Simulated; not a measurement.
TiS2:
```cif
data_S2Ti
_chemical_formula_sum 'Ti1 S2'
_space_group_name_H-M_alt 'P-3m1'
_space_group_IT_number 164
_space_group_name_Hall '-P 3 2"'
_cell_length_a 3.41480
_cell_length_b 3.41480
_cell_length_c 5.78908
_cell_angle_alpha 90.000
_cell_angle_beta 90.000
_cell_angle_gamma 120.000
loop_
_atom_site_label
_atom_site_type_symbol
_atom_site_symmetry_multiplicity
_atom_site_Wyckoff_symbol
_atom_site_fract_x
_atom_site_fract_y
_atom_site_fract_z
_atom_site_occupancy
Ti1 Ti 1 a 0.00000 0.00000 0.00000 1
S1 S 2 d 0.33333 0.66667 0.24213 1
```

Relaxed at zero pressure with r²SCAN+D4 (plane waves, PAW).

Q: The volume is lowered by 3 % and shape and atoms relax at that volume. What pressure results, and how do the axes share the change?

A: 1.0 GPa; a -0.4 %, b -0.4 %, c -2.2 %; the energy rises by 2 meV/atom.

Q: The gap sampled on the k-mesh is 0.20 eV before. And after?

A: 0.14 eV.

Q: Give the new structure.

A: 
Space group P-3m1 (No. 164); a = b = 3.400 Å, c = 5.663 Å, α = β = 90.00°, γ = 120.00°

| atom | site | symmetry | x | y | z |
|---|---|---|---|---|---|
| Ti | 1a | -3m. | 0.0000 | 0.0000 | 0.0000 |
| S | 2d | 3m. | 0.3333 | 0.6667 | 0.2478 |

The phase is kept; no other phase was compared at this pressure.

The cell was relaxed with r²SCAN+D4 under the symmetry of its start; phonons on a q-mesh show no instability. No spin polarisation was allowed.

Potentials: the later of the program's two PAW sets.
